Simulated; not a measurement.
**ZrGe, a known structure type with other elements, at an estimated volume**

```xyz
2
Lattice="0.0000 2.6911 2.6911 2.6911 0.0000 2.6911 2.6911 2.6911 0.0000" Properties=species:S:1:pos:R:3 pbc="T T T"
Ge    0.0000    0.0000    0.0000
Zr    2.6911    2.6911    2.6911
```

Level: r2SCAN, no spin polarisation; 500 eV; 11×11×11 Γ-centred mesh; fermi-dirac occupations (width 0.1 eV); the program, fixed geometry.

Task: Is it stable against the elements?

Result: -0.84 eV an atom against the elements' usual phases (free molecules for gases, crystals otherwise, with no correction for O₂ or N₂), so it is bound against them; other compounds may still compete. Relaxing would lower it.

Task: Metal or insulator?

Result: It is a metal, with about 0.3 states/eV a cell as the mean within 0.25 eV of the Fermi level, mostly Zr d (56 %) and Ge p (40 %).

Task: What do density and ELF say about some of the short contacts?

Result: Ge–Zr at 2.69 Å: least valence density 0.34 e/Å³ and ELF 0.38 there. Both are smooth PAW fields, read partly inside the augmentation spheres.

Task: Give the Bader charges.

Result: Bader charges in e: Zr +1.52, Ge -1.52. In the mean Zr gives up most and Ge takes most.

Task: What does the stress say?

Result: The pressure is 6.3 GPa (compression positive), so with the atoms held at these fractions the cell would first expand.

Origin: a known structure type with other elements, at an estimated volume, so it need not be a known compound.

Timing: the run behind this (2 atoms in its input) took 21 s on one thread (processor not recorded). The program was a development build.
